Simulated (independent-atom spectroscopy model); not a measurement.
# H₃OF: core-loss edges

Material: H₃OF, density 1.684 g/cm³ (from a DFT-relaxed cell). Calculated core-loss signals from Born partial cross sections, each subshell integrated from its own tabulated edge; fine structure, white lines and giant resonances are missing. Listed are K, p, d and f edges from 35 to 3200 eV; where a pair is split by more than 0.35 of the window only the lower edge is given, and overlap of windows is ignored.

Input settings:

```yaml
task: "eels"
elements: ["H", "O", "F"]
counts: [3, 1, 1]
density: 1.684   # g/cm^3
beam_energy: 80   # keV
collection_angle: 50   # mrad
window: 100   # eV
```

Conditions: 80 keV beam, collection semi-angle 50 mrad, window 100 eV.

```tsv
edge (eV)	assignment	relative intensity	cross section (b)
532	O K	100.0	3210
685	F K	58.8	1880
```

No peak is listed for H: its lines are not excited, lie outside the range or fall under the cut.
